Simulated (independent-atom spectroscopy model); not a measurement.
## X-ray reflectivity of C / GaAs / BaTiO₃ / Be / Si

Calculated: specular X-ray reflectivity by Parratt recursion with Névot-Croce roughness and Henke factors; no beam divergence or background; θ is the grazing angle of incidence, not 2θ. Photon energy 8047.8 eV; layers from the top.

```tsv
layer	density (g/cm³)	thickness (nm)	roughness of its top (nm)
C	2.06	1.92	0.23
GaAs	4.6	5.32	0.54
BaTiO₃	5.29	28.3	0.44
Be	1.78	13.5	0.42
Si	2.33	substrate	0.15
```

(θ (°), log₁₀ R): (0.070, -0.01), (0.090, -0.01), (0.110, -0.01), (0.130, -0.01), (0.150, -0.02), (0.170, -0.02), (0.190, -0.02), (0.210, -0.03), (0.230, -0.04), (0.250, -0.06), (0.270, -0.08), (0.290, -0.14), (0.310, -0.30), (0.330, -0.74), (0.350, -0.98), (0.370, -1.08), (0.390, -1.54), (0.410, -2.27), (0.430, -1.81), (0.450, -1.67), (0.470, -1.99), (0.490, -3.49), (0.510, -2.45), (0.530, -2.02), (0.550, -2.11), (0.570, -2.67), (0.590, -4.25), (0.610, -2.70), (0.630, -2.42), (0.650, -2.45), (0.670, -2.67), (0.690, -3.14), (0.710, -3.79), (0.730, -3.12), (0.750, -2.71), (0.770, -2.62), (0.790, -2.80), (0.810, -3.42), (0.830, -4.64), (0.850, -3.26), (0.870, -2.98), (0.890, -3.04), (0.910, -3.37), (0.930, -4.11), (0.950, -4.92), (0.970, -4.12), (0.990, -3.90), (1.010, -3.87), (1.030, -3.96), (1.050, -4.08), (1.070, -4.01), (1.090, -3.85), (1.110, -3.82), (1.130, -3.99), (1.150, -4.22), (1.170, -4.04), (1.190, -3.81), (1.210, -3.78), (1.230, -3.99), (1.250, -4.55)

The reflectivity stays below one half from 0.33° on. Away from its ends the grid shows 8 minima deeper than 0.02 in log₁₀ R, and log₁₀ R is -4.6 at 1.25°.
